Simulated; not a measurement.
Te$_{4}$Pt$_{3}$:
```
Te4Pt3
1.0
    2.00287     1.15636    12.33354
   -2.00287     1.15636    12.33354
    0.00000    -2.31271    12.33354
Te Pt
4 3
Direct
  0.05287   0.05287   0.05287
  0.94713   0.94713   0.94713
  0.20406   0.20406   0.20406
  0.79594   0.79594   0.79594
  0.35330   0.35330   0.35330
  0.64670   0.64670   0.64670
  0.50000   0.50000   0.50000
```

Relaxed with r²SCAN. Special points in fractions of this cell's reciprocal vectors: Γ (0.000, 0.000, 0.000); T (0.500, 0.500, 0.500); H2 (0.827, 0.173, 0.500); H0 (0.500, -0.173, 0.173); L (0.500, 0.000, 0.000); S0 (0.336, -0.336, 0.000); S2 (0.664, 0.000, 0.336); F (0.500, 0.000, 0.500).

Task: List the band energies nearest the Fermi level at these points for plane-wave PAW r²SCAN.

Result: In eV from the Fermi level; about four levels below and three above (degenerate sets whole), none deeper than 8.9 eV; points with the same levels are listed once.

```csv
k,below,above
Γ,-1.87 -1.77 -0.55 -0.55,0.85 0.85 0.98
T,-0.76 -0.56 -0.56 -0.10,0.97 0.97 1.76 1.76
H2,-2.08 -1.30 -1.22 -0.98,0.62 1.12 1.89
L,-1.94 -1.49 -1.09 -0.54,1.02 1.75 1.93
S0,-2.06 -1.36 -1.10 -1.08,0.63 1.14 1.87
F,-1.94 -1.71 -1.37 -0.01,1.22 1.38 2.51
```

Space group R-3m. The workflow started from a Materials Project entry (that database holds measured and hypothetical structures alike); the Crystallography Open Database files this formula in space group No. 166, but the cells were not matched. Its standing as an ambient phase is unchecked. The r²SCAN relaxation kept the symmetry of its start; its stability against distortions is not shown here. The run is not spin-polarised. A crystal of weakly bound layers computed without a dispersion correction: the cell and the soft elastic constants depend strongly on that. Scalar-relativistic: spin–orbit coupling is off unless named, which matters more the heavier the elements.

Potentials: the later of the program's two PAW sets.
